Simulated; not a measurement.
In plane-wave PAW PBEsol, SiO2 in the cubic phase (Fd-3m; Si on 8a, O on 16c) relaxes to a = 7.430 Å. Si has 4 nearest neighbours from 1.61 Å (tetrahedral); O has 2 nearest neighbours from 1.61 Å (linear). Its formation energy from the elements is -2.79 eV/atom, with no fitted shifts.

It is gapped at this level: 5.49 eV (smallest direct gap 5.49 eV). The valence maximum lies at L and the conduction minimum at Γ. The screened hybrid HSE06 puts the gap at 7.13 eV. The electron mass is 0.59 mₑ (isotropic).

The bulk modulus is 149 GPa. The relaxed-ion elastic constants in GPa are C11 = 188, C12 = 130, C44 = 80.5. The elastic constants imply a Debye temperature near 680 K. Perturbation theory gives ε∞ = 2.09. Born charges are Si +3.48, O -1.74 e. Without the LO–TO term the highest mode at Γ lies at 1184 cm⁻¹.

This is a known high-temperature phase of the composition, computed here at zero pressure and temperature. The cell was relaxed with PBEsol under the symmetry of its start. At this level the phase is dynamically unstable (imaginary phonons). The references are the lowest solids computed at this level, not always the standard phases (solids in place of the gases).

Potentials: the later of the program's two PAW sets.
